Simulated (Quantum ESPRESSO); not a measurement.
GaF$_{3}$, space group R-3c (No. 167):

```
GaF3
1.0
    2.45300     1.41624     4.39129
   -2.45300     1.41624     4.39129
    0.00000    -2.83248     4.39129
Ga F
2 6
Direct
  0.50000   0.50000   0.50000
  0.00000   0.00000   0.00000
  0.25000   0.62385   0.87615
  0.75000   0.37615   0.12385
  0.87615   0.25000   0.62385
  0.12385   0.75000   0.37615
  0.62385   0.87615   0.25000
  0.37615   0.12385   0.75000
```
Geometry: a computed entry of the Materials Project; it was not checked against measured cells. It is GaF3 in R-3c; whether this form has been observed was not checked. Stability against distortions was not tested. Forces on the atoms reach 0.18 eV/Å at this level.

```tsv
site	Wyckoff letter	site symmetry
Ga	b	-3
F	e	2
```

Cores are frozen. Against all-electron runs on small test molecules, this scheme's |Vzz| missed by −8 % on Ga, −6 to +4 % (−29 % in KF) on F.

Q: Where does symmetry force the field gradient to vanish or to be axial, and what does PBE PAW (JTH datasets; density from pw.x of a modified build of Quantum ESPRESSO, gradients reconstructed from it by a script) give?

A: 
| site | by symmetry | Vzz (a.u.) | η_Q |
|---|---|---|---|
| Ga | axial, η = 0 (an axis of order 3 or more) | -0.053 | 0.00 |
| F | η is free | 1.554 | 0.27 |
